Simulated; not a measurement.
As (A7 type, space group R-3m)

```yaml
crystal:
  lattice:
    - [1.89202, 1.09236, 3.36884]
    - [-1.89202, 1.09236, 3.36884]
    - [0.00000, -2.18472, 3.36884]
  atoms:
    - { symbol: As, position: [0.23031, 0.23031, 0.23031] }
    - { symbol: As, position: [0.76969, 0.76969, 0.76969] }
```

In each cell atom 2 (As, nearest neighbour As at 2.535 Å; its periodic images, 3.78 Å or more away, move with it) moves by s·(0.707, 0.707, 0.000) (along Cartesian [110]), the rest being held.

These are PBE-D3(BJ) (plane waves to 420 eV, PAW, scalar-relativistic) values and carry that method's errors. k mesh 9×9×9 (Γ-centred), Fermi-Dirac smearing 0.05 eV. With partly filled bands, energies and forces of such displacements shift with the k mesh and the smearing. F∥ is the force on the atom along that direction. As was relaxed with its symmetry unable to fall. The PAW data are the program's earlier set.

```
s (Å)   F∥ (eV/Å)
------  ---------
-0.250      1.206
-0.200      0.911
-0.150      0.656
-0.100      0.421
-0.050      0.200
0.000       0.000
0.050      -0.179
0.100      -0.342
0.150      -0.492
0.200      -0.643
0.250      -0.836
```

Q: What is the force constant k = d²E/ds² of this move at s = 0?

A: 3.79 eV/Å². The forces along the line at the two nearest points give (0.200 − (-0.179)) / (2·0.050) = 3.79 eV/Å²; the next pair corrects for the finite step.

(For displaced atoms, the force is minus the slope of the energy, and its curvature is a force constant, which sets phonon frequencies.)
